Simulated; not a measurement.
# Li4ZnH12N6: field gradients at two levels of theory

Cell: a computed structure from the Materials Project (it need not be an observed phase), atoms as given.

```cif
data_Li4ZnH12N6
_symmetry_space_group_name_H-M 'C222_1'
_symmetry_Int_Tables_number 20
_cell_length_a 5.2350
_cell_length_b 15.9255
_cell_length_c 10.5524
_cell_angle_alpha 90.000
_cell_angle_beta 90.000
_cell_angle_gamma 90.000
loop_
_atom_site_label
_atom_site_type_symbol
_atom_site_symmetry_multiplicity
_atom_site_Wyckoff_symbol
_atom_site_fract_x
_atom_site_fract_y
_atom_site_fract_z
Li1 Li 4 b 0.5000 0.8410 0.2500
Li3 Li 4 a 0.5028 0.0000 0.0000
Li5 Li 4 b 0.5000 0.9968 0.2500
Li7 Li 4 b 0.5000 0.3432 0.2500
Zn Zn 4 b 0.5000 0.1702 0.2500
H11 H 8 c 0.4022 0.7204 0.1466
H15 H 8 c 0.6681 0.2631 0.0709
H19 H 8 c 0.7001 0.1183 0.4514
H23 H 8 c 0.8640 0.0793 0.3372
H27 H 8 c 0.2763 0.8804 0.4388
H31 H 8 c 0.1153 0.9551 0.3742
N35 N 8 c 0.7384 0.2548 0.1605
N39 N 8 c 0.6794 0.0857 0.3683
N43 N 8 c 0.2763 0.9193 0.3611
```

One atom of each set is listed; the run and its k-mesh use a cell of 46 atoms with edges of 8.38, 8.38, 10.55 Å.

First run. All values are calculated (DFT, PBE, plane waves and PAW, scalar-relativistic, 420 eV cutoff, Γ-centred 6×6×3 k-points, Fermi–Dirac smearing 0.02 eV), not measured.

```csv
site,V_zz (10²¹ V/m²),η
Li1,-0.14,0.97
Li3,-0.17,0.10
Li5,0.20,0.43
Li7,-0.18,0.99
Zn,-2.79,0.14
H11,3.62,0.09
H15,3.74,0.09
H19,3.67,0.09
H23,3.71,0.09
H27,3.69,0.10
H31,3.68,0.10
N35,-5.84,0.93
N39,-5.83,0.94
N43,-6.85,0.90
```

Second run. The same atoms and settings, except that the functional is r2SCAN and the cutoff is 500 eV.

Task: Given the first result, estimate the second.

Result: 

| site | V_zz | η | change of V_zz |
| --- | --- | --- | --- |
| Li1 | -0.13 | 0.98 | +0.01 |
| Li3 | -0.16 | 0.12 | +0.01 |
| Li5 | 0.20 | 0.46 | 0.00 |
| Li7 | -0.17 | 0.98 | +0.01 |
| Zn | -2.87 | 0.13 | -0.08 |
| H11 | 3.58 | 0.10 | -0.04 |
| H15 | 3.70 | 0.10 | -0.04 |
| H19 | 3.64 | 0.09 | -0.03 |
| H23 | 3.67 | 0.10 | -0.04 |
| H27 | 3.66 | 0.11 | -0.03 |
| H31 | 3.64 | 0.11 | -0.04 |
| N35 | -6.15 | 0.92 | -0.31 |
| N39 | -6.15 | 0.93 | -0.32 |
| N43 | -7.23 | 0.88 | -0.38 |

The largest change of V_zz is on N43, from -6.85 to -7.23. In per cent, |V_zz| changes by +3 on Zn, -1 on H, +5 to +6 on N (all sites that start above 0.5).

For the first run: With these PAW files V_zz is typically within 2 to 3 % of all-electron values, but misses above 10 % occur on Li.
For the second run: The largest force is 0.3 eV/Å, so the atoms aren't at the calculated equilibrium and relaxing them would move these values. With these PAW files V_zz is typically within 2 to 3 % of all-electron values, but misses above 10 % occur on Li, Zn.

Run times: of two timed runs behind this (inputs of 46 atoms), the shorter took 3.6 min of wall time and the longer 6.9 min, on one thread of Arm Neoverse V1. Launch command: `dft run input.yaml --threads 1 --pin off --max-ram 2560MiB --backend cpu --events-out ev --progress --plain --runs-dir out`. The hosts were shared, so the times are rough. The program was a development build.
